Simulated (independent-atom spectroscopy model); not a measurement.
## Sr₂RuN₃: microprobe k-ratios

Material: Sr₂RuN₃, density 5.399 g/cm³ (from a DFT-relaxed cell). k-ratios are calculated against notional pure-element standards by Monte Carlo with 8000 tracks; absorption is included, secondary fluorescence is not, and H to Be give no line. Absorption of lines under 1 keV comes from tables that are poor there, so their k-ratios are uncertain by tens of per cent; lines near an edge of the matrix are ill-defined too.

Beam 15 keV at normal incidence, take-off angle 40°.

```
 line  mass share (%)  k-ratio  k / mass fraction  escaping fraction  mean depth (nm)
Sr Lα            55.0    0.505               0.92               0.77              320
Ru Lα            31.7    0.245               0.77               0.71              300
 N Kα            13.2   0.0232               0.18               0.08              350
```

Run: 0.86 s of CPU time on 1 thread of Intel(R) Xeon(R) Processor @ 2.60GHz (shared host), peak memory 0.87 GiB. The time includes the standards where they had not yet been cached.
